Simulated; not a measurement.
Problem. Monolayer Bi₂NiTe₄ (MnBi2Te4-type, P-3m1 in the vacuum cell, 7 atoms) is relaxed with plane-wave PAW r²SCAN+D4. What in-plane lattice and thickness result?

Solution. a = 4.223 Å; 10.63 Å between the outermost nuclei.

Band gap: 0.59 eV (indirect). Valence-band maximum: on the K–Γ line, 57 % of the way from K. Conduction-band minimum: on the Γ–M line, 65 % of the way from Γ. Ionisation potential (Kohn–Sham): 4.84 eV. Electron affinity (Kohn–Sham): 4.25 eV. Electron effective mass, in the valley on the Γ–M line, 65 % of the way from Γ: 0.40 along x, 0.72 along y (mₑ). Hole effective mass, in the valley on the K–Γ line, 57 % of the way from K: 0.25 along x, 0.50 along y (mₑ), from the band curvature along each axis; this valley's principal axes are tilted from x and y, so its lightest and heaviest masses lie outside this range. Magnetic order: ferromagnetic. Bader charges: Te -0.55 to -0.43, Bi +0.76, Ni +0.45 e.

The layer was typed in or built on a layer type; whether it exists free-standing was not checked. The cell was relaxed with r²SCAN+D4 under the symmetry of its start; whether a distortion lowers the energy is not shown. Spin order of the final state: ferromagnetic, the only order run, not a proven ground state. The cell computed holds one magnetic atom, so no antiferromagnetic order was within reach. Other orbital occupations within this spin state were not tried. No Hubbard U is applied. Spin–orbit coupling is left out wherever it is not named.

Potentials: the later of the program's two PAW sets.
